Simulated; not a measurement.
CuI (wurtzite, P6_3mc), the unnamed program at the PBEsol level (PAW). The conduction-band minimum lies at Γ, with 1 equivalent valley. Second derivatives d²E/dk² of the lowest band at one valley (eV·Å²), along Cartesian directions:

```json
[
 {"direction": "[100]", "d²E/dk²": "50.29"},
 {"direction": "[010]", "d²E/dk²": "50.29"},
 {"direction": "[001]", "d²E/dk²": "57.46"},
 {"direction": "[110]", "d²E/dk²": "50.29"},
 {"direction": "[101]", "d²E/dk²": "53.90"},
 {"direction": "[011]", "d²E/dk²": "53.90"}
]
```

**Question.** Find the principal effective masses, the density-of-states mass and the conductivity mass.

**Answer.** Off-diagonal terms follow from H_xy = H[110] − (H_xx + H_yy)/2, and m*/mₑ = 7.620 eV·Å² over each eigenvalue: 0.13, 0.15, 0.15. One valley's DOS mass (m₁m₂m₃)^(1/3) = 0.14, conductivity mass 3/(Σ 1/mᵢ) = 0.14 mₑ.

**Question.** What effective density of states Nc follows at 300 K for parabolic valleys?

**Answer.** Nc = 2.509e19 × 1 × (0.14)^(3/2) ≈ 1.3e18 cm⁻³.

The first step of the workflow began from a Materials Project structure, measured or hypothetical; the Crystallography Open Database files this formula in space group No. 186, but the cells were not matched. It is not the phase usual at ambient conditions (space group No. 216). Symmetry was held in the PBEsol relaxation; whether a distortion lowers the energy is not shown. No spin polarisation was allowed. Spin–orbit coupling is left out wherever it is not named.

Potentials: the later of the program's two PAW sets.

Edges and masses are those of Kohn–Sham bands, whose gap is no quasiparticle gap.
